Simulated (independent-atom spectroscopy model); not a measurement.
Model calculation of the angle-resolved photoelectron peak ratio of a uniform film on a substrate, with effective attenuation lengths from TPP-2M inelastic mean free paths (nominal band gaps) corrected for elastic scattering by the single-scattering albedo, Dirac-Hartree-Slater cross sections, magic-angle geometry in the dipole approximation. Angles are from the surface normal. Film ZnO (5.53 g/cm³) on SiC (3.21 g/cm³), photon energy 9251.7 eV, peaks Zn 2s (film) and Si 1s (substrate).

Attenuation lengths: 10.2 nm for the film peak in the film, 9.52 nm for the substrate peak in the film and 11.2 nm in the substrate.

Question: The model is R = R∞·[1 − exp(−d/(L_f cos θ))]/exp(−d/(L_s cos θ)), with L_f and L_s the lengths of the film and substrate peaks in the film, and R∞ = 0.8454 the ratio of the two bulk signals. How thick is the film?

```
emission angle (°)  film/substrate ratio
                 0                 0.378
                10                 0.385
                20                 0.408
                30                 0.452
                40                 0.528
                45                 0.586
                50                 0.665
                55                 0.778
```

Answer: d = 3.7 nm. At normal emission 1 − exp(−d/L_f) = 0.303 and exp(−d/L_s) = 0.678, which gives R ≈ 0.378.
